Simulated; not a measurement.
CuCl:
```yaml
crystal:
  lattice:
    - [0.00000, 2.67873, 2.67873]
    - [2.67873, 0.00000, 2.67873]
    - [2.67873, 2.67873, 0.00000]
  atoms:
    - { symbol: Cu, position: [0.00000, 0.00000, 0.00000] }
    - { symbol: Cl, position: [0.75000, 0.75000, 0.75000] }
```

x, y and z are the axes in which the lattice vectors are written.

Question: Give the proper piezoelectric stress tensor with relaxed ions from DFT-r²SCAN with PAW potentials.

Answer: In C/m², rows x, y, z, Voigt columns; mesh uncertainty up to 0.00.
```
 0.00   0.00   0.00  -0.45   0.00   0.00
 0.00   0.00   0.00   0.00  -0.45   0.00
 0.00   0.00   0.00   0.00   0.00  -0.45
```

The elastic tensor of the same run (GPa):

```
64.0  53.3  53.3   0.0   0.0   0.0
53.3  64.0  53.3   0.0   0.0   0.0
53.3  53.3  64.0   0.0   0.0   0.0
 0.0   0.0   0.0  13.3   0.0   0.0
 0.0   0.0   0.0   0.0  13.3   0.0
 0.0   0.0   0.0   0.0   0.0  13.3
```

Question: Convert to strain constants d = e·S.

Answer: In pC/N:
```
  0.0    0.0    0.0  -33.4    0.0    0.0
  0.0    0.0    0.0    0.0  -33.4    0.0
  0.0    0.0    0.0    0.0    0.0  -33.4
```

Space group F-43m (zinc blende). Symmetry was held in the r²SCAN relaxation; phonons on a q-mesh show no instability. The run is not spin-polarised.

Potentials: the later of the program's two PAW sets.
